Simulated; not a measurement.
Sn as a free-standing sheet: computed properties

Sn:
```
CELL_PARAMETERS angstrom
      6.80428     0.00000     0.00000
      0.00000     6.80428     0.00000
      0.00000     0.00000    28.00000
ATOMIC_POSITIONS crystal
  Sn 0.78987 0.50000 0.51077
  Sn 0.21013 0.50000 0.51077
  Sn 0.50000 0.78987 0.48923
  Sn 0.50000 0.21013 0.48923
```
The layer is periodic in x and y and isolated along z.

Method: the unnamed program at the PBE level (PAW). Lattice and atoms are relaxed at this level; other levels are named.

### Structure

```yaml
In-plane lattice: a = 6.804 Å
distance_between_the_outermost_nuclei: 0.60 Å
```

### Electronic structure

```yaml
electronic_character: metallic
work_function: 4.36 eV
Gap with spin–orbit coupling: none
```

Space group P-4m2. The layer was typed in or built on a layer type; whether it exists free-standing was not checked. The PBE relaxation kept the symmetry of its start; its stability against distortions is not shown here. Spin–orbit coupling is left out wherever it is not named.

Potentials: the later of the program's two PAW sets.
